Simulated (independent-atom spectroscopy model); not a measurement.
## DyBPd₃: calculated X-ray and electron spectroscopy data

Density 11.593 g/cm³ (from a cell in the Crystallography Open Database); formula mass 493 g/mol; mass fractions Dy 33.0 %, B 2.2 %, Pd 64.8 %.

**Electron-excited X-ray lines.** Simulated for a thin foil from relativistic binary-encounter-Bethe cross sections with tabulated yields, Coster-Kronig feeding and branching; no absorption or detector response. Only a fixed set of main lines is modelled (Kα, Kβ; from Sc Lℓ, Lη, Lα, Lβ1-4,6,15, Lγ1-3; from Gd Mα and Mβ, which are rough), and Siegbahn partners within 80 eV are merged at their weighted mean. Lines under 0.5 % are left out.

Conditions: 100 keV beam, spectrum up to 20 keV.

| energy (keV) | assignment | relative intensity |
| --- | --- | --- |
| 0.183 | B Kα1,2 | 10.4 |
| 1.291 | Dy Mα1,2 | 22.1 |
| 1.328 | Dy Mβ | 8.4 |
| 2.503 | Pd Lℓ | 3.7 |
| 2.660 | Pd Lη | 1.1 |
| 2.838 | Pd Lα1,2 | 100.0 |
| 2.990 | Pd Lβ1 | 37.1 |
| 3.062 | Pd Lβ3,4 | 8.6 |
| 3.087 | Pd Lβ6 | 0.69 |
| 3.172 | Pd Lβ2,15 | 8.1 |
| 3.329 | Pd Lγ1 | 3.1 |
| 3.553 | Pd Lγ2,3 | 1.5 |
| 5.743 | Dy Lℓ | 1.2 |
| 6.491 | Dy Lα1,2 | 28.5 |
| 7.204 | Dy Lβ4 | 2.4 |
| 7.248 | Dy Lβ1 | 12.4 |
| 7.370 | Dy Lβ3 | 3.3 |
| 7.636 | Dy Lβ2,15 | 4.8 |
| 8.426 | Dy Lγ1 | 2.2 |
| 8.737 | Dy Lγ2,3 | 1.4 |

**Electron mean free paths.** Computed with TPP-2M (inelastic) and free-atom Dirac partial waves (elastic, transport); the effective attenuation length for overlayers is L = λ(1 − 0.738 ω) with albedo ω = λ/(λ + λ_tr). The TPP-2M gap parameter is set to 0, which shortens the paths if the solid is an insulator. Both formulas are extrapolated above 2 keV.

TPP-2M valence count per formula unit: 42; free-electron plasmon energy 28.6 eV.

```csv
energy (eV),inelastic λ (nm),elastic (nm),transport (nm),albedo,attenuation length (nm)
100,0.420,0.196,0.694,0.377,0.303
467,0.852,0.497,1.56,0.354,0.630
549,0.949,0.539,1.76,0.350,0.704
700,1.12,0.607,2.18,0.340,0.841
1000,1.45,0.722,3.14,0.316,1.11
1400,1.87,0.855,4.62,0.288,1.47
3000,3.39,1.28,12.2,0.217,2.85
5000,5.13,1.70,25.0,0.170,4.48
```

**Photoelectron survey.** Simulated without chemical shifts from Dirac-Slater cross sections, dipole angular factors and TPP-2M paths; analyser transmission is flat. The TPP-2M gap parameter is set to 0, which shortens the paths if the solid is an insulator. At this photon energy non-dipole terms are ignored and TPP-2M is extrapolated. Listed are full shells bound by more than 14 eV, with kinetic energy above 150 eV and area above 1 % of the strongest (a doublet is listed only if both partners pass the cuts on binding and kinetic energy, and then whole if its stronger partner passes 1 %); Auger lines and the 2s levels of N, O and F are left out, and shallow levels are bands in real solids.

Conditions: photon energy 2984.3 eV, 54.7° between source and analyser.

| binding energy (eV) | assignment | relative intensity |
| --- | --- | --- |
| 26.3 | Dy 5p | 4.5 |
| 49.9 | Dy 5s | 1.7 |
| 50.9 | Pd 4p3/2 | 16.4 |
| 55.7 | Pd 4p1/2 | 8.9 |
| 87.1 | Pd 4s | 9.6 |
| 153.6 | Dy 4d | 39.8 |
| 188.0 | B 1s | 1.1 |
| 293.2 | Dy 4p3/2 | 21.2 |
| 333.5 | Dy 4p1/2 | 10.8 |
| 335.2 | Pd 3d5/2 | 55.7 |
| 340.5 | Pd 3d3/2 | 39.0 |
| 414.2 | Dy 4s | 8.8 |
| 532.3 | Pd 3p3/2 | 91.5 |
| 559.9 | Pd 3p1/2 | 48.2 |
| 671.6 | Pd 3s | 41.8 |
| 1292.0 | Dy 3d5/2 | 100.0 |
| 1333.0 | Dy 3d3/2 | 70.3 |
| 1676.0 | Dy 3p3/2 | 54.1 |
| 1842.0 | Dy 3p1/2 | 23.5 |
| 2047.0 | Dy 3s | 14.3 |

**X-ray optical constants.** Calculated from Henke scattering factors for independent atoms, n = 1 − δ + iβ; rough below about 100 eV and near edges. The attenuation length counts photoabsorption alone, and no critical angle is given where β exceeds 0.3 δ.

```csv
hν (eV),δ,β,attenuation length (μm),critical angle (°)
183.3,1.865e-02,8.890e-03,0.0605,–
392.4,2.841e-03,4.309e-03,0.0583,–
781,2.286e-03,1.278e-03,0.0989,–
1460,7.556e-04,2.956e-04,0.229,–
1720,5.693e-04,1.847e-04,0.311,–
1740,5.592e-04,1.777e-04,0.319,–
4380,1.007e-04,2.104e-05,1.07,0.813
5414.7,6.760e-05,9.935e-06,1.83,0.666
12398.4,1.317e-05,8.525e-07,9.34,0.294
```

The total electron density is 2.96 per Å³.
